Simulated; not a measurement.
Crystals of one structure type (CsCl type) and one family of elements, relaxed and computed with LDA in a plane-wave PAW code.

```tsv
crystal	V (Å³/atom)	K_Hill (GPa)
AlCo	10.90	208
AlRh	12.82	?
AlIr	13.09	259
GaIr	13.47	259
```

**Question.** Fit a straight line to ln K against ln V and predict the withheld value.

**Answer.** Least squares on the 3 shown rows: ln K = 1.09 × ln V + (2.737), with a scatter of 1 %. For AlRh this gives 249. The run itself gave 225, well below the line. Three rows are too few to fix a trend or its scatter, and the positive slope is no effect of volume itself: it comes from the change of metal from Co (3d) to Ir (5d), which bonds more stiffly. Squeezing any one of these crystals would raise its K. Volume alone therefore can't predict K across different metals.

Standing as an ambient phase not checked: AlRh, CsCl type; AlIr, CsCl type; GaIr, CsCl type. Perhaps ordered models of mixed-site phases: AlRh, CsCl type; AlIr, CsCl type. All cells were relaxed under the symmetry of their starts (and spin orders); stability against distortions was not tested throughout. Rows with no word on spin ran without spin polarisation. Spin–orbit coupling is left out wherever it is not named.

Potentials: the later of the program's two PAW sets.
